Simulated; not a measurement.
Starting cell, Mg₃Sb₂ (A-La2O3 type, space group P-3m1):

```xyz
5
Lattice="4.5506 0.0000 0.0000 -2.2753 3.9410 0.0000 0.0000 0.0000 7.1804" Properties=species:S:1:pos:R:3 pbc="T T T"
Sb     0.0000     2.6273     1.6095
Sb     2.2753     1.3137     5.5710
Mg     0.0000     0.0000     0.0000
Mg     0.0000     2.6273     4.5423
Mg     2.2753     1.3137     2.6381
```

In this cell atom 1 (Sb, nearest neighbour Mg at 2.821 Å; its periodic images, 4.6 Å or more away, move with it) is moved by s along Cartesian [111], unit vector (0.577, 0.577, 0.577); all other atoms and the cell stay fixed.

Level of theory: PBEsol (plane waves to 420 eV, PAW, scalar-relativistic). k mesh 10×10×6 (Γ-centred), Fermi-Dirac smearing 0.05 eV. Energies are smeared free energies. Mg3Sb2 was relaxed with its symmetry unable to fall. Spin-orbit coupling is left out, though Sb is heavy. The PAW data are the program's earlier set. ΔE is measured from the undisplaced structure.

Successive frames, forces in eV/Å:

```csv
frame,ΔE (meV/cell),F on Sb1,F on Sb2,F on Mg3,F on Mg4,F on Mg5
s = 0.280 Å,180.0,"(-0.575, -0.824, -0.885)","(0.040, 0.044, 0.276)","(0.084, 0.037, -0.026)","(0.038, 0.033, 0.371)","(0.413, 0.710, 0.264)"
s = 0.224 Å,114.0,"(-0.485, -0.632, -0.683)","(0.031, 0.034, 0.222)","(0.069, 0.037, -0.013)","(0.034, 0.030, 0.281)","(0.351, 0.531, 0.194)"
s = 0.168 Å,63.4,"(-0.380, -0.455, -0.494)","(0.023, 0.024, 0.167)","(0.053, 0.033, -0.003)","(0.027, 0.025, 0.199)","(0.277, 0.373, 0.131)"
s = 0.112 Å,27.9,"(-0.262, -0.293, -0.317)","(0.015, 0.015, 0.112)","(0.036, 0.027, 0.002)","(0.019, 0.018, 0.125)","(0.192, 0.233, 0.077)"
```

Task: What are the energy and the forces in the next frame, s = 0.056 Å?

Result: ΔE (meV/cell) = 6.9.

| atom | Fx | Fy | Fz |
|---|---|---|---|
| Sb1 | -0.135 | -0.142 | -0.152 |
| Sb2 | 0.007 | 0.007 | 0.056 |
| Mg3 | 0.018 | 0.016 | 0.004 |
| Mg4 | 0.010 | 0.010 | 0.059 |
| Mg5 | 0.100 | 0.109 | 0.033 |

(For displaced atoms, the force is minus the slope of the energy, and its curvature is a force constant, which sets phonon frequencies.)
